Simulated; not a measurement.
# Tetragonal deformation path in KCaF3

The calculation used DFT PBE, scalar-relativistic, plane waves, PAW. Cutoff 420 eV, Γ-centred 6×6×6 k-points, Gaussian smearing of 0.05 eV. No spin polarisation. Energies are free energies at this smearing, counted from the undisturbed cell; pressure is positive in compression.

Reference structure (as given, not relaxed at this level; it stands at -0.2 GPa, and it needn't be the usual structure):

```
K Ca F
1.0
     4.48173    0.00000    0.00000
     0.00000    4.48173    0.00000
     0.00000    0.00000    4.48173
K Ca F
1 1 3
Direct
  0.50000 0.50000 0.50000
  0.00000 0.00000 0.00000
  0.00000 0.50000 0.00000
  0.00000 0.00000 0.50000
  0.50000 0.00000 0.00000
```

At fixed volume and fractional coordinates, lengths along (0.000, 0.000, 1.000) are scaled against those across it; ρ is that ratio over its starting value.

```
    ρ  ΔE (meV/atom) gap on the mesh (eV)
0.650         1134.5                  3.50
0.707          638.5                  4.84
0.780          278.6                  5.73
0.850          104.1                  5.98
0.920           24.4                  6.09
0.960            5.5                  6.13
1.000            0.0                  6.14
1.050            7.1                  6.13
1.100           26.0                  6.10
1.200           89.2                  6.00
1.300          177.9                  5.86
1.414          304.9                  5.65
1.500          418.1                  5.43
```

Symmetry holds off the tilts and polar distortions that many cubic perovskites undergo.

Time and hardware: 13 of the runs behind this (PBE single point; inputs of 5 atoms) took 2.5 to 6.1 s of wall time each (median 5.3 s), on one thread (processor not recorded). The program was a development build.
